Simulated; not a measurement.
Level: r2SCAN, no spin polarisation; 500 eV; 8×8×4 Γ-centred mesh; fermi-dirac occupations (width 0.0662 eV); the program, fixed geometry.

Computed maps in the lattice plane spanned by a (left to right, 5.19 Å, 16 points from zero) and b (bottom to top, 5.19 Å, 16 points from zero), 60° apart, at height 0.250 along c. The fields are smooth PAW ones with compensation charges, not the true ones near nuclei.

Valence density. Digits on a logarithmic scale: 0 up to 0.03 e/Å³, each further digit a factor of 1.6, 9 from 1.3 e/Å³ up:
```
7766557999975566
6666555899985556
5665555667766555
5555555666666655
6555567866556687
9755579997656799
9986689999766799
9996669999966699
9997667999986689
9997656799975557
6786655668765555
5556666666555555
5555667766555566
6655589998555666
7665579999755667
8765569999965567
```

ELF. Ten even steps from '0' (0.10) to '9' (0.91):
```
2235510588501553
3335541145411455
5555543211112345
2555211222122211
0144100112332110
3013103541131145
8512215885122158
9841214898412148
8851221588512215
3541131145301310
0011233211001441
2112221222112555
5543211112345555
3554114541145533
2355105885015532
2235203898302532
```

Problem. The cell is MgMn$_{6}$Ge$_{6}$. Which atoms lie within 0.2 Å of this plane, and where (fractions of a and b)?

Solution. Mn at (0.50, 0.50), Mn at (0.50, 0.00), Mn at (0.00, 0.50). The whole cell:
```yaml
crystal:
  lattice:
    - [2.59506, 4.49478, 0.00000]
    - [-2.59506, 4.49478, 0.00000]
    - [0.00000, 0.00000, 8.24049]
  atoms:
    - { symbol: Mn, position: [0.50000, 0.50000, 0.24960] }
    - { symbol: Mn, position: [0.50000, 0.00000, 0.24960] }
    - { symbol: Mn, position: [0.00000, 0.50000, 0.24960] }
    - { symbol: Mn, position: [0.00000, 0.50000, 0.75040] }
    - { symbol: Mn, position: [0.50000, 0.00000, 0.75040] }
    - { symbol: Mn, position: [0.50000, 0.50000, 0.75040] }
    - { symbol: Ge, position: [0.33330, 0.33340, 0.00000] }
    - { symbol: Ge, position: [0.66660, 0.66670, 0.00000] }
    - { symbol: Mg, position: [0.00000, 0.00000, 0.00000] }
    - { symbol: Ge, position: [0.00000, 0.00000, 0.34080] }
    - { symbol: Ge, position: [0.00000, 0.00000, 0.65920] }
    - { symbol: Ge, position: [0.33330, 0.33340, 0.50000] }
    - { symbol: Ge, position: [0.66660, 0.66670, 0.50000] }
```

Origin: a known structure type with other elements, at an estimated volume, so it need not be a known compound. Caveats: no spin polarisation, so a magnetic state may lie lower; atoms or cell far from equilibrium.

Time and hardware: the run behind this (13 atoms in its input) needed 1.7 min of wall time on one thread (processor not recorded). The program was a development build.
